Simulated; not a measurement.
BeTe (zinc blende, space group No. 216), a = b = c = 5.605 Å, α = β = γ = 90.00°; the cell used has 2 atoms.

Relaxed with PBEsol.

Q: Decompose the optical modes at the zone centre into irreducible representations, and say which are infrared and Raman allowed.

A: Point group -43m: Γ_opt = T2. Infrared: T2. Raman: T2.

Q: Assign frequencies (DFPT, DFT-PBEsol with PAW potentials; without the LO–TO term).

A: T2 470 cm⁻¹.

Space group F-43m (zinc blende). The cell was relaxed with PBEsol under the symmetry of its start. Scalar-relativistic: spin–orbit coupling is off unless named, which matters more the heavier the elements.

Potentials: the earlier of the program's two PAW sets. The files were generated under PBE; for other functionals the program regenerates the frozen cores, and for LDA and PBEsol the local potential too.
